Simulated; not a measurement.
LaS (rock salt, space group No. 225) at seven volumes, PBE in a plane-wave PAW code, scaled uniformly. One row is withheld.

```tsv
V (Å³/atom)	P (GPa)
23.149	9.36
23.912	5.71
24.675	2.62
25.439	0.00
26.202	-2.22
26.965	-4.10
27.728	?
```

### Question
Fit the shown pressures and predict the withheld one.

### Answer
P = (3/2)B₀(x^(7/2) − x^(5/2))[1 + (3/4)(B′ − 4)(x − 1)] with x = (V₀/V)^(2/3). Least squares on the six rows gives V₀ = 25.439 Å³/atom, B₀ = 80.2 GPa, B′ = 4.49. At V = 27.728, x = 0.9442 and P = -5.70 GPa. The run itself gave -5.68 GPa.

Space group Fm-3m (rock salt). The workflow started from an entry of the Crystallography Open Database (COD). Its standing as an ambient phase is unchecked. The cell was relaxed with PBE under the symmetry of its start; its stability against distortions is not shown here. Spin–orbit coupling is left out wherever it is not named.

Potentials: the later of the program's two PAW sets.
